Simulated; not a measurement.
MnF2 (rutile, P4_2/mnm) at seven volumes, PBE (plane waves, PAW), shape and atoms relaxed at each. One row is withheld.

```csv
V (Å³/atom),P (GPa),gap on the k-mesh (eV)
12.273,9.78,2.07
12.677,5.95,2.14
13.082,2.72,2.21
13.486,-0.01,2.24
13.891,-2.27,2.23
14.295,-4.11,2.21
14.700,?,?
```

Task: Fit the shown pressures and predict the withheld one.

Result: P = (3/2)B₀(x^(7/2) − x^(5/2))[1 + (3/4)(B′ − 4)(x − 1)] with x = (V₀/V)^(2/3). Least squares on the six rows gives V₀ = 13.488 Å³/atom, B₀ = 82.0 GPa, B′ = 4.97. At V = 14.700, x = 0.9442 and P = -5.70 GPa. The run itself gave -5.52 GPa.

Task: Do the same for the gap.

Result: A parabola in y = ln(V/V₀) gives E_g = 2.23 + (0.4)y + (-14)y² eV; at y = 0.0860 that is 2.17 eV. The run gave 2.17 eV.

Symmetry was held in the PBE relaxation, as lowered by the spin order. The final state is antiferromagnetic, chosen from 5 collinear starts compared on coarse meshes (ties went to the first, and starts can fall back to one state), not a proven ground state. No Hubbard U is applied.

Potentials: the later of the program's two PAW sets.
